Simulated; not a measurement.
SrTiO3:
```xyz
10
Lattice="-2.7439 2.7439 3.9046 2.7439 -2.7439 3.9046 2.7439 2.7439 -3.9046" Properties=species:S:1:pos:R:3 pbc="T T T"
Sr     0.0000     2.7439     1.9523
Sr     2.7439     0.0000     1.9523
Ti     0.0000     0.0000     0.0000
Ti     0.0000     0.0000     3.9046
O     -1.2367     1.5072     3.9046
O      3.9806     1.2367     0.0000
O      1.2367     1.5072     0.0000
O      1.5072     1.2367     3.9046
O      0.0000     0.0000     5.8569
O      0.0000     0.0000     1.9523
```

Relaxed with PBEsol.

Task: Decompose the optical modes at the zone centre into irreducible representations, and say which are infrared and Raman allowed.

Result: Point group 4/mmm: Γ_opt = A1g + A1u + 2A2g + 3A2u + B1g + B1u + 2B2g + 3Eg + 5Eu. Infrared: A2u, Eu. Raman: A1g, B1g, B2g, Eg.

Task: Assign frequencies (DFPT, plane-wave PAW PBEsol; without the LO–TO term).

Result: Eu 66i, A2u 61i, Eg 35, A1g 125, Eg 136, B2g 141, Eu 159, A2u 167, Eu 244, B1u 255, A1u 424, Eu 427, B2g 429, Eg 430, A2g 465, B1g 474, Eu 523, A2u 527, A2g 821 cm⁻¹.

Subscripts of B labels follow the axes of the standard setting.

Space group I4/mcm. The workflow started from a Materials Project entry (that database holds measured and hypothetical structures alike); the Crystallography Open Database files this formula in space group No. 140, but the cells were not matched. It is not the phase usual at ambient conditions (space group No. 221). The PBEsol relaxation kept the symmetry of its start. At this level the phase is dynamically unstable (imaginary phonons). No spin polarisation was allowed.

Potentials: the earlier of the program's two PAW sets. The files were generated under PBE; for other functionals the program regenerates the frozen cores, and for LDA and PBEsol the local potential too.
